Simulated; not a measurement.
Q: Each is relaxed and computed with plane-wave PAW PBEsol. Which is the only metal?
A) ReC, P-6m2 (Re on 1a, C on 1f)
B) SiC3, P-4m2 (C on 1a, C on 2g, Si on 1c)
C) SiCO4, I-4 (Si on 2a, C on 2c, O on 8g)
D) SnC, zinc blende

A: A, ReC, P-6m2 (Re on 1a, C on 1f). ReC: metal; SiCO4: gap 6.96 eV (indirect); SiC3: gap 1.15 eV (indirect); SnC: gap 0.77 eV (direct). Built on a structure type that need not be the filed one of that space group: ReC, P-6m2 (Re on 1a, C on 1f). Typed or built starts, not in the databases checked: SiCO4, I-4 (Si on 2a, C on 2c, O on 8g); SiC3, P-4m2 (C on 1a, C on 2g, Si on 1c); SnC, zinc blende. Standing as an ambient phase not checked: ReC, P-6m2 (Re on 1a, C on 1f). All cells were relaxed under the symmetry of their starts (and spin orders); stability against distortions was not tested throughout. Rows with no word on spin ran without spin polarisation. Scalar-relativistic: spin–orbit coupling is off unless named, which matters more the heavier the elements.

Potentials: the earlier of the program's two PAW sets. The files were generated under PBE; for other functionals the program regenerates the frozen cores, and for LDA and PBEsol the local potential too.
